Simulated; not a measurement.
Ag:
```cif
data_Ag2
_chemical_formula_sum 'Ag2'
_space_group_name_H-M_alt 'P 1'
_space_group_IT_number 1
_cell_length_a 2.86838
_cell_length_b 2.86838
_cell_length_c 4.68564
_cell_angle_alpha 90.000
_cell_angle_beta 90.000
_cell_angle_gamma 120.000
loop_
_space_group_symop_operation_xyz
  'x, y, z'
loop_
_atom_site_label
_atom_site_type_symbol
_atom_site_fract_x
_atom_site_fract_y
_atom_site_fract_z
_atom_site_occupancy
Ag1 Ag 0.33333 0.66667 0.25000 1
Ag2 Ag 0.66667 0.33333 0.75000 1
```

This is the PBEsol-relaxed structure.

### Question
All from PBEsol (plane waves, PAW), unless another level is named. Give the highest zone-centre frequency.

### Answer
178 cm⁻¹.

### Question
Give the Hill bulk and shear moduli.

### Answer
118 and 35.4 GPa.

Space group P6_3/mmc (hcp (Mg type)). The workflow started from a Materials Project entry (that database holds measured and hypothetical structures alike); the Crystallography Open Database files this formula in space group No. 194, but the cells were not matched. It is not the phase usual at ambient conditions (space group No. 225). Symmetry was held in the PBEsol relaxation; whether a distortion lowers the energy is not shown. The run is not spin-polarised. As this level gives no gap, shear constants depend on the k-mesh and smearing (Fermi–Dirac, 0.1 eV here). As this level gives no gap, phonon frequencies hold no LO–TO term and depend on the k-mesh and smearing (Fermi–Dirac, 0.1 eV here). On the denser mesh and wider smearing of the elastic run this cell carries a stress of 0.5 GPa.

Potentials: the earlier of the program's two PAW sets. The files were generated under PBE; for other functionals the program regenerates the frozen cores, and for LDA and PBEsol the local potential too.
